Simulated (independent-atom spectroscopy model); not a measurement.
Model calculation of the angle-resolved photoelectron peak ratio of a uniform film on a substrate, with effective attenuation lengths from TPP-2M inelastic mean free paths (nominal band gaps) corrected for elastic scattering by the single-scattering albedo, Dirac-Hartree-Slater cross sections, magic-angle geometry in the dipole approximation. Angles are from the surface normal. Film Nb₂O₅ (4.38 g/cm³) on Si (2.33 g/cm³), photon energy 1253.6 eV, peaks O 1s (film) and Si 2s (substrate).

Attenuation lengths: 1.34 nm for the film peak in the film, 1.91 nm for the substrate peak in the film and 2.33 nm in the substrate.

Q: The model is R = R∞·[1 − exp(−d/(L_f cos θ))]/exp(−d/(L_s cos θ)), with L_f and L_s the lengths of the film and substrate peaks in the film, and R∞ = 1.893 the ratio of the two bulk signals. How thick is the film?

```
emission angle (°)  film/substrate ratio
                 0                 0.715
                10                 0.727
                20                 0.765
                30                 0.836
                40                 0.957
                45                  1.05
                50                  1.17
                55                  1.33
```

A: d = 0.47 nm. At normal emission 1 − exp(−d/L_f) = 0.295 and exp(−d/L_s) = 0.782, which gives R ≈ 0.715.
